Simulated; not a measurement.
SnSe2:
```
SnSe2
1.0
    3.82903     0.00000     0.00000
   -1.91452     3.31604     0.00000
    0.00000     0.00000     6.28500
Sn Se
1 2
Direct
  0.00000   0.00000   0.00000
  0.33333   0.66667   0.25038
  0.66667   0.33333   0.74962
```

Relaxed with r²SCAN+D4.

Task: Give charges and volumes of the independent atoms from Bader basins, r²SCAN+D4 (plane waves, PAW).

Result: 

```json
[
 {"atom": "Sn1", "Bader charge (e)": "+1.38", "Bader volume (Å³)": "16.7"},
 {"atom": "Se2", "Bader charge (e)": "-0.69", "Bader volume (Å³)": "31.6"}
]
```

Space group P-3m1 (CdI2 type). The cell was relaxed with r²SCAN+D4 under the symmetry of its start; of distortions, only those at the zone centre were tested. Scalar-relativistic: spin–orbit coupling is off unless named, which matters more the heavier the elements.

Potentials: the later of the program's two PAW sets.
